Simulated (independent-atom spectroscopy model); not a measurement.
**X-ray reflectivity of SnO₂ / TiO₂ / GaN**

Calculated: specular X-ray reflectivity by Parratt recursion with Névot-Croce roughness and Henke factors; no beam divergence or background; θ is the grazing angle of incidence, not 2θ. Photon energy 6930.3 eV; layers from the top.

```
layer  density (g/cm³)  thickness (nm)  roughness of its top (nm)
 SnO₂             6.32            17.3                        0.9
 TiO₂             3.98            20.6                       0.57
  GaN             6.15       substrate                        0.6
```

| θ (°) | log₁₀ R |
| --- | --- |
| 0.08 | -0.02 |
| 0.11 | -0.03 |
| 0.14 | -0.04 |
| 0.17 | -0.05 |
| 0.2 | -0.06 |
| 0.23 | -0.07 |
| 0.26 | -0.09 |
| 0.29 | -0.11 |
| 0.32 | -0.14 |
| 0.35 | -0.21 |
| 0.38 | -0.26 |
| 0.41 | -0.54 |
| 0.44 | -0.70 |
| 0.47 | -1.16 |
| 0.5 | -1.76 |
| 0.53 | -1.41 |
| 0.56 | -1.49 |
| 0.59 | -1.74 |
| 0.62 | -1.73 |
| 0.65 | -1.81 |
| 0.68 | -2.26 |
| 0.71 | -2.97 |
| 0.74 | -2.46 |
| 0.77 | -2.34 |
| 0.8 | -2.54 |
| 0.83 | -2.63 |
| 0.86 | -2.49 |
| 0.89 | -2.54 |
| 0.92 | -2.92 |
| 0.95 | -3.82 |
| 0.98 | -3.43 |
| 1.01 | -3.19 |
| 1.04 | -3.36 |
| 1.07 | -3.49 |
| 1.1 | -3.22 |
| 1.13 | -3.11 |
| 1.16 | -3.29 |
| 1.19 | -3.86 |
| 1.22 | -4.64 |
| 1.25 | -4.08 |
| 1.28 | -4.10 |
| 1.31 | -4.52 |
| 1.34 | -4.15 |
| 1.37 | -3.77 |
| 1.4 | -3.73 |
| 1.43 | -3.99 |
| 1.46 | -4.64 |
| 1.49 | -5.09 |
| 1.52 | -4.77 |
| 1.55 | -5.09 |

The reflectivity stays below one half from 0.41° on. Away from its ends the grid shows 8 minima deeper than 0.02 in log₁₀ R, and log₁₀ R is -5.1 at 1.55°.
